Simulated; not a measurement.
Relaxed-ion elastic tensor of CeTaN3 (cubic perovskite, Pm-3m) in GPa (Voigt order), PBEsol in a plane-wave PAW code; density 9.31 g/cm³, 12.95 Å³ per atom.

```csv
,1,2,3,4,5,6
1,480,105,105,0.0,0.0,0.0
2,105,480,105,0.0,0.0,0.0
3,105,105,480,0.0,0.0,0.0
4,0.0,0.0,0.0,81.2,0.0,0.0
5,0.0,0.0,0.0,0.0,81.2,0.0
6,0.0,0.0,0.0,0.0,0.0,81.2
```

Is the crystal mechanically stable?

Yes: the smallest eigenvalue of C is 81.2 GPa.

Work out the Voigt, Reuss and Hill averages.

K_V = 230, K_R = 230, K_H = 230; G_V = 124, G_R = 105, G_H = 114 GPa.

Give Young's modulus, Poisson's ratio, Pugh's ratio and the universal anisotropy index.

E = 9KG/(3K + G) = 294 GPa; ν = 0.29; K/G = 2.01 (ductile by the Pugh limit of 1.75); A_U = 5G_V/G_R + K_V/K_R − 6 = 0.89.

Estimate the sound speeds and the Debye temperature.

v_l = √((K + 4G/3)/ρ) = 6410 m/s, v_t = √(G/ρ) = 3510 m/s, mean 3910 m/s; Θ = (h/k)(3n/4πV)^(1/3) v_m = 495 K.

Give the Zener ratio and Young's modulus along [100], [110] and [111].

A = 2C44/(C11 − C12) = 0.43; 1/E = S11 − 2(S11 − S12 − S44/2)Γ with Γ = 0, 1/4, 1/3 gives 442, 250, 218 GPa.

The start of the workflow was typed in or built on a structure type; neither database checked (COD, Materials Project) lists it. Its standing as an ambient phase is unchecked. Symmetry was held in the PBEsol relaxation. At this level the phase is dynamically unstable (imaginary phonons). The workflow began spin-polarised and lost its moments. The 4f shell is in the valence. No Hubbard U is applied. As this level gives no gap, shear constants depend on the k-mesh and smearing (Fermi–Dirac, 0.1 eV here). On the denser mesh and wider smearing of the elastic run this cell carries a stress of 0.3 GPa. Scalar-relativistic: spin–orbit coupling is off unless named, which matters more the heavier the elements.

Potentials: the earlier of the program's two PAW sets. The files were generated under PBE; for other functionals the program regenerates the frozen cores, and for LDA and PBEsol the local potential too.
